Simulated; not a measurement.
The cell whose phonons are given is a generated cell of Be: the first start was made by placing the elements on the sites of a structure type, and the end was not matched to a known phase here, so it may be hypothetical. Known forms of Be include space group No. 194.

Phonons of a relaxed structure of Be by density-functional perturbation theory (low response-accuracy setting, no LO–TO term) at Γ and zone-boundary points with q components 0 or ½ of the primitive reciprocal vectors. The numbers are results of PBEsol (plane waves to 420 eV, PAW, scalar-relativistic), not measurements. Γ-centred k-mesh 30×30×30, Fermi–Dirac smearing 0.05 eV. The values are rounded to 5 cm⁻¹; in metals and narrow-gap cells they move by 10 % and more with mesh and smearing.

```xyz
2
Lattice="-1.1086 1.1086 3.7091 1.1086 -1.1086 3.7091 1.1086 1.1086 -3.7091" Properties=species:S:1:pos:R:3 pbc="T T T"
Be     0.0000     0.0000     6.3135
Be     0.0000     0.0000     1.1047
```

Space group I4/mmm (No. 139).

### Question
Is this structure dynamically stable at those wavevectors?

### Answer
It is dynamically unstable: imaginary modes at N (½, 0, 0) (245i cm⁻¹), M (½, ½, ½) (210i cm⁻¹).

### Question
Give the phonon wavenumbers.

### Answer
```
q            wavenumbers (cm⁻¹; i marks imaginary)
-----------  -------------------------------------
Γ                            0 (×3), 425 (×2), 585
N (½, 0, 0)          245i, 205, 345, 515, 620, 635
X (½, ½, 0)           370, 550, 585, 590 (×2), 645
M (½, ½, ½)          210i (×2), 410, 470 (×2), 525
```

### Question
The atoms are displaced along the most unstable mode at M (½, ½, ½) (one member of a degenerate set) (largest move 0.15 Å) and cell and atoms are relaxed. What results?

### Answer
The pattern moves Be by 1.00 (largest amplitude of each element, relative to the largest of all) and lowers the symmetry to Pnnm (No. 58) in a cell of 4 atoms. On relaxation it does not go back: it reaches Cmcm (No. 63), 0.19 eV/atom below the parent; volume -4.3 %.

Space group Cmcm (No. 63); a = 2.329 Å, b = 6.991 Å, c = 2.143 Å, α = 90.00°, β = 90.00°, γ = 90.00°

| atom | site | symmetry | x | y | z |
|---|---|---|---|---|---|
| Be | 4c | m2m | 0.0000 | 0.1388 | 0.7500 |
(The calculation used a cell of 2 atoms; values per cell refer to that cell.)

No spin polarisation in the result.
